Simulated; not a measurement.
Ta (hcp (Mg type), P6_3/mmc) under volume change, the unnamed program at the PBEsol level (PAW), shape and atoms relaxed at each volume.

```
V (Å³/atom)  E − E(relaxed) (meV/atom)  P (GPa)
-----------  -------------------------  -------
16.482                           105.6    22.40
17.026                            44.6    13.81
17.569                            10.6     6.42
18.113                             0.0    -0.01
18.656                             9.7    -5.60
19.199                            37.1   -10.44
19.743                            79.8   -14.62
```

Q: What does a third-order Birch–Murnaghan fit give for V₀, B₀ and B′?

A: V₀ = 18.11 Å³/atom, B₀ = 199 GPa, B′ = 3.7.

The start of the workflow was typed in or built on a structure type; the Crystallography Open Database copy checked does not list it. It is not the phase usual at ambient conditions (space group No. 229). The cell was relaxed with PBEsol under the symmetry of its start. At this level the phase is dynamically unstable (imaginary phonons). No spin polarisation was allowed. Spin–orbit coupling is left out wherever it is not named.

Potentials: the earlier of the program's two PAW sets. The files were generated under PBE; for other functionals the program regenerates the frozen cores, and for LDA and PBEsol the local potential too.
